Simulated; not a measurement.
# Is this W2SeS3 stable against decomposition?

These are results of DFT PBE, scalar-relativistic, plane waves, PAW, not measurements. All cells share a 420 eV cutoff and Γ-centred k meshes spaced at most about 0.3 Å⁻¹ (about 0.25 or finer for metals, 2π included). No spin polarisation.

Formation energies are uncorrected and refer to the elements' standard structures at the same level.

All energies are static (0 K, no zero-point motion). Weakly bound directions are ill-defined at this level, which has no dispersion term (WS2 P6_3/mmc, WSe2 P6_3/mmc). Spin–orbit coupling, which can matter for W, is left out. The reference forms of S and Se are held partly by dispersion forces, which this level lacks.

The competitors are the elements and 10 reference phases of this chemical system (from databases or known types, among them W2Se3S, W2SeS3, W3Se2S4, WS, WS2, WS3, WSe, WSe2), relaxed at the same level; other known phases may be missing.

The candidate was reached from: random cell.

```cif
data_structure
_symmetry_space_group_name_H-M 'R-3m:H'
_symmetry_Int_Tables_number 166
_cell_length_a 7.2283
_cell_length_b 7.2283
_cell_length_c 18.7056
_cell_angle_alpha 90.000
_cell_angle_beta 90.000
_cell_angle_gamma 120.000
_cell_volume 846.39
loop_
_atom_site_label
_atom_site_type_symbol
_atom_site_symmetry_multiplicity
_atom_site_Wyckoff_symbol
_atom_site_fract_x
_atom_site_fract_y
_atom_site_fract_z
_atom_site_occupancy
W1 W 6 c 0.66667 0.33333 0.20707 1
Se1 Se 3 a 0.00000 0.00000 0.00000 1
S1 S 9 d 0.83333 0.66667 0.16667 1
```

Task: Where does it stand against these competitors?

Result: Not stable. Its formation energy is 0.023 eV/atom. The lowest competing mixture at this composition is this:

| phase | space group | source | share of atoms | ΔE_f (eV/atom) |
| --- | --- | --- | --- | --- |
| WS2 | P6_3/mmc (No. 194) | Materials Project | 0.7500 | -0.833 |
| WSe2 | P6_3/mmc (No. 194) | COD | 0.2500 | -0.561 |

The mixture lies at -0.765 eV/atom, and the candidate lies 0.79 eV/atom above it. The candidate matches no cell in the subsets of the Crystallography Open Database and the Materials Project at hand. The margin is far too high for a likely synthesis.
